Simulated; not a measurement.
With r²SCAN+D4 (plane waves, PAW), H in the hexagonal phase (P6_3/mmc; H on 2c) relaxes to a = 1.853 Å, c = 1.987 Å.

Electronic character: metallic (no gap).

The cell was relaxed with r²SCAN+D4 under the symmetry of its start. The substance is a gas or liquid at ambient conditions; this is its low-temperature solid. The volume moved by -48 % from the start of the relaxation. The volume fell by over 15 % from the filed cell, which may lack light atoms or belong to other conditions.

Potentials: the later of the program's two PAW sets.
